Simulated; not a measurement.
Question: Nb$_{2}$O$_{5}$ in space group C2/c (No. 15; Nb on 8f, O on 8f, O on 4e, O on 8f) is relaxed with LDA (plane waves, PAW). What lattice parameters of the conventional cell result?

Answer: a = 12.716 Å, b = 4.835 Å, c = 5.487 Å, β = 105.0°.

Question: Give the free coordinates with the occupied sites.

Answer: In one choice of origin and axes:

| atom | site | symmetry | x | y | z |
|---|---|---|---|---|---|
| Nb | 8f | 1 | 0.3601 | 0.2599 | 0.2462 |
| O | 8f | 1 | 0.2062 | 0.0723 | 0.1277 |
| O | 4e | 2 | 0.0000 | 0.0988 | 0.7500 |
| O | 8f | 1 | 0.3905 | 0.0531 | 0.5293 |

Question: Is it a metal or does it have a gap at this level?

Answer: A gap of 2.64 eV, indirect.

The workflow started from a Materials Project entry (that database holds measured and hypothetical structures alike); the Crystallography Open Database files this formula in space group No. 15, but the cells were not matched. Whether it is the stable phase at ambient conditions was not checked. The LDA relaxation kept the symmetry of its start; whether a distortion lowers the energy is not shown. The run is not spin-polarised. Scalar-relativistic: spin–orbit coupling is off unless named, which matters more the heavier the elements.

Potentials: the later of the program's two PAW sets.
